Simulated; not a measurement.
Relaxed-ion elastic tensor of Se in space group R-3m (No. 166; Se on 3b) in GPa (Voigt order), plane-wave PAW LDA; density 6.19 g/cm³, 21.18 Å³ per atom.

```csv
,1,2,3,4,5,6
1,116,66.7,80.5,23.4,0.0,0.0
2,66.7,116,80.5,-23.4,0.0,0.0
3,80.5,80.5,90.2,0.0,0.0,0.0
4,23.4,-23.4,0.0,40.4,0.0,0.0
5,0.0,0.0,0.0,0.0,40.4,23.4
6,0.0,0.0,0.0,0.0,23.4,24.7
```

Q: Is the crystal mechanically stable?

A: Yes: the smallest eigenvalue of C is 7.9 GPa.

Q: Work out the Voigt, Reuss and Hill averages.

A: K_V = 86.4, K_R = 85.6, K_H = 86.0; G_V = 27.4, G_R = 11.4, G_H = 19.4 GPa.

Q: Give Young's modulus, Poisson's ratio, Pugh's ratio and the universal anisotropy index.

A: E = 9KG/(3K + G) = 54.2 GPa; ν = 0.40; K/G = 4.43 (ductile by the Pugh limit of 1.75); A_U = 5G_V/G_R + K_V/K_R − 6 = 6.97.

Q: Estimate the sound speeds and the Debye temperature.

A: v_l = √((K + 4G/3)/ρ) = 4250 m/s, v_t = √(G/ρ) = 1770 m/s, mean 2000 m/s; Θ = (h/k)(3n/4πV)^(1/3) v_m = 216 K.

Q: Solve the Christoffel equation for the three sound speeds along x, y, z.

A: Eigenvalues of C_ijkl n_j n_l equal ρv². In km/s, slowest first: x 1.13, 3.04, 4.33; y 2.00, 2.33, 4.45; z 2.55, 2.55, 3.82.

Q: How much does each axis shrink under pressure?

A: Linear compressibilities β_i = Σ_j S_ij (j = 1 to 3): x 2.8, y 2.8, z 6.2 per TPa.

The start of the workflow was typed in or built on a structure type; the Crystallography Open Database copy checked does not list it. It is not the phase usual at ambient conditions (space group No. 152). The cell lies within 0.15 Å of space group Pm-3m, so the lower symmetry may be a remainder of the relaxation. Symmetry was held in the LDA relaxation; whether a distortion lowers the energy is not shown. The volume moved by -22 % from the start of the relaxation. As this level gives no gap, shear constants depend on the k-mesh and smearing (Fermi–Dirac, 0.1 eV here). On the denser mesh and wider smearing of the elastic run this cell carries a stress of 0.4 GPa.

Potentials: the earlier of the program's two PAW sets. The files were generated under PBE; for other functionals the program regenerates the frozen cores, and for LDA and PBEsol the local potential too.
